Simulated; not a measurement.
# NaCaLaS₃O₁₂: field gradients at two levels of theory

Cell: a Materials Project structure (computed, not necessarily an observed phase).

Space group R3c:H (No. 161); a = 9.3486, c = 25.0076 Å, γ = 120.00°.

| site | Wyckoff | site symmetry | x | y | z |
| --- | --- | --- | --- | --- | --- |
| Na | 6a | 3. | 0.0000 | 0.0000 | 0.4958 |
| Ca | 6a | 3. | 0.0000 | 0.0000 | 0.3498 |
| La | 6a | 3. | 0.0000 | 0.0000 | 0.6495 |
| S | 18b | 1 | 0.6606 | 0.6276 | 0.5842 |
| O13 | 18b | 1 | 0.9794 | 0.1960 | 0.2986 |
| O19 | 18b | 1 | 0.0157 | 0.7994 | 0.7018 |
| O25 | 18b | 1 | 0.1790 | 0.2007 | 0.4125 |
| O31 | 18b | 1 | 0.8119 | 0.7956 | 0.5878 |

One atom of each set is listed; the run and its k-mesh use a cell of 36 atoms with edges of 9.93, 9.93, 9.93 Å.

First run. Computed with an electronic-structure code: DFT, PBE, plane waves and PAW, scalar-relativistic, 420 eV cutoff, Γ-centred 3×3×3 k-points, Fermi–Dirac smearing 0.02 eV.

```json
{"site": "Na", "V_zz (10²¹ V/m²)": "-0.39", "η": "0.00"}
{"site": "Ca", "V_zz (10²¹ V/m²)": "-0.43", "η": "0.00"}
{"site": "La", "V_zz (10²¹ V/m²)": "-1.94", "η": "0.00"}
{"site": "S", "V_zz (10²¹ V/m²)": "-1.29", "η": "0.65"}
{"site": "O13", "V_zz (10²¹ V/m²)": "13.57", "η": "0.06"}
{"site": "O19", "V_zz (10²¹ V/m²)": "13.54", "η": "0.02"}
{"site": "O25", "V_zz (10²¹ V/m²)": "13.62", "η": "0.12"}
{"site": "O31", "V_zz (10²¹ V/m²)": "13.69", "η": "0.10"}
```

Second run. The same atoms and settings, except that the functional is r2SCAN and the cutoff is 500 eV.

(1) Given the first result, estimate the second.

Answers

(1) 

```csv
site,V_zz,η,change of V_zz
Na,-0.38,0.00,+0.01
Ca,-0.45,0.00,-0.02
La,-2.13,0.00,-0.19
S,-1.34,0.74,-0.05
O13,13.95,0.07,+0.38
O19,13.92,0.01,+0.38
O25,14.07,0.11,+0.45
O31,14.13,0.09,+0.44
```

The largest change of V_zz is on O25, from 13.62 to 14.07. In per cent, |V_zz| changes by +10 on La, +4 on S, +3 on O (all sites that start above 0.5).

Without spin–orbit coupling (the program notes it for La) the gradients can shift by some per cent, and by up to a factor of two, as the program warns.
For the first run: The largest force is 0.4 eV/Å, so the atoms aren't at the calculated equilibrium and relaxing them would move these values.
For the second run: The largest force is 0.6 eV/Å, so the atoms aren't at the calculated equilibrium and relaxing them would move these values.

Run times: of two timed runs behind this (inputs of 36 atoms), the shorter needed 4.1 min of wall time and the longer 8.1 min, on one thread of Arm Neoverse N1. Launch command: `dft run input.yaml --threads 1 --pin off --max-ram 2560MiB --backend cpu --events-out ev --progress --plain --runs-dir out`. The hosts were shared, and the program was a development build.
